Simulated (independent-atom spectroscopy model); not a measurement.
Model calculation of the specular X-ray reflectivity by Parratt recursion with Névot-Croce roughness and Henke factors; no beam divergence or background; θ is the grazing angle of incidence, not 2θ. Photon energy 17479.3 eV (λ = 0.7093 Å).

Problem. A film of Hf lies on Si (density 2.33 g/cm³, roughness 0.18 nm). What thickness, density and surface roughness give this curve?

```tsv
θ (°)	log₁₀ R
0.1	-0.05
0.15	-0.21
0.2	-0.42
0.25	-0.73
0.3	-1.17
0.35	-1.79
0.4	-2.85
0.45	-3.07
0.5	-2.55
0.55	-2.46
0.6	-2.57
0.65	-2.85
0.7	-3.36
0.75	-4.42
0.8	-4.14
0.85	-3.60
0.9	-3.44
0.95	-3.49
1	-3.70
1.05	-4.12
1.1	-5.03
1.15	-5.16
1.2	-4.42
1.25	-4.19
1.3	-4.17
1.35	-4.32
1.4	-4.66
1.45	-5.38
1.5	-6.41
1.55	-5.19
1.6	-4.86
1.65	-4.78
1.7	-4.87
1.75	-5.14
1.8	-5.70
1.85	-7.90
1.9	-5.99
1.95	-5.51
2	-5.36
2.05	-5.40
2.1	-5.60
2.15	-6.03
2.2	-7.11
2.25	-6.89
2.3	-6.17
2.35	-5.94
2.4	-5.92
2.45	-6.07
2.5	-6.40
2.55	-7.11
2.6	-7.84
2.65	-6.87
2.7	-6.55
2.75	-6.47
2.8	-6.56
2.85	-6.81
2.9	-7.32
2.95	-8.19
3	-7.60
3.05	-7.18
```

Solution. The curve was made with thickness 5.52 nm, density 12.12 g/cm³ and roughness 0.22 nm. In a fit the fringe spacing fixes the thickness, the fringe contrast, and the critical angle where the film's is the higher one, the density, and the decay at high angle the roughness. Three successive clear minima on this grid, from 2.2° to 2.95°, give λ/(2Δsin θ) ≈ 5.4 nm without a refraction correction.
